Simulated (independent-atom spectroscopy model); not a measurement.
# X-ray reflectivity of Ru / SrTiO₃

Model calculation of the specular X-ray reflectivity by Parratt recursion with Névot-Croce roughness and Henke factors; no beam divergence or background; θ is the grazing angle of incidence, not 2θ. Photon energy 8047.8 eV; layers from the top.

```csv
layer,density (g/cm³),thickness (nm),roughness of its top (nm)
Ru,11.28,43.6,0.44
SrTiO₃,5.12,substrate,0.62
```

(θ (°), log₁₀ R): (0.070, -0.01), (0.090, -0.01), (0.110, -0.02), (0.130, -0.02), (0.150, -0.02), (0.170, -0.03), (0.190, -0.03), (0.210, -0.03), (0.230, -0.04), (0.250, -0.04), (0.270, -0.05), (0.290, -0.05), (0.310, -0.06), (0.330, -0.07), (0.350, -0.08), (0.370, -0.09), (0.390, -0.11), (0.410, -0.13), (0.430, -0.18), (0.450, -0.29), (0.470, -0.50), (0.490, -0.73), (0.510, -0.85), (0.530, -0.98), (0.550, -1.25), (0.570, -1.14), (0.590, -1.30), (0.610, -1.61), (0.630, -1.46), (0.650, -1.46), (0.670, -1.79), (0.690, -1.89), (0.710, -1.68), (0.730, -1.76), (0.750, -2.12), (0.770, -2.16), (0.790, -1.93), (0.810, -1.98), (0.830, -2.32), (0.850, -2.46), (0.870, -2.19), (0.890, -2.16), (0.910, -2.42), (0.930, -2.73), (0.950, -2.50), (0.970, -2.35), (0.990, -2.48), (1.010, -2.85), (1.030, -2.86), (1.050, -2.59)

The reflectivity stays below one half from 0.47° on. Away from its ends the grid shows 7 minima deeper than 0.02 in log₁₀ R, and log₁₀ R is -2.6 at 1.05°.
